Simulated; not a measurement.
TiO₂:
```cif
data_O4Ti2
_chemical_formula_sum 'Ti2 O4'
_space_group_name_H-M_alt 'P42/mnm'
_space_group_IT_number 136
_space_group_name_Hall '-P 4n 2n'
_cell_length_a 4.54792
_cell_length_b 4.54792
_cell_length_c 2.91732
_cell_angle_alpha 90.000
_cell_angle_beta 90.000
_cell_angle_gamma 90.000
loop_
_atom_site_label
_atom_site_type_symbol
_atom_site_symmetry_multiplicity
_atom_site_Wyckoff_symbol
_atom_site_fract_x
_atom_site_fract_y
_atom_site_fract_z
_atom_site_occupancy
Ti1 Ti 2 b 0.00000 0.00000 0.50000 1
O1 O 4 g 0.30396 0.30396 0.50000 1
```

Relaxed at zero pressure with plane-wave PAW LDA.

Q: The volume is lowered by 9 % and shape and atoms relax at that volume. What pressure results, and how do the axes share the change?

A: 28.6 GPa; a -3.6 %, b -3.6 %, c -2.0 %; the energy rises by 74 meV/atom.

Q: The gap sampled on the k-mesh is 1.86 eV before. And after?

A: 1.98 eV.

Q: Give the new structure.

A: 
Space group P4₂/mnm (No. 136); a = 4.3826 Å, b = 4.3826 Å, c = 2.8589 Å, α = 90.00°, β = 90.00°, γ = 90.00°

```json
[
 {"atom": "Ti", "site": "2b", "symmetry": "m.mm", "x": "0.0000", "y": "0.0000", "z": "0.5000"},
 {"atom": "O", "site": "4g", "symmetry": "m.2m", "x": "0.3018", "y": "0.3018", "z": "0.5000"}
]
```

The phase is kept; no other phase was compared at this pressure.

Space group P4_2/mnm (rutile). The LDA relaxation kept the symmetry of its start; its phonons at Γ are all real. The run is not spin-polarised.

Potentials: the later of the program's two PAW sets.
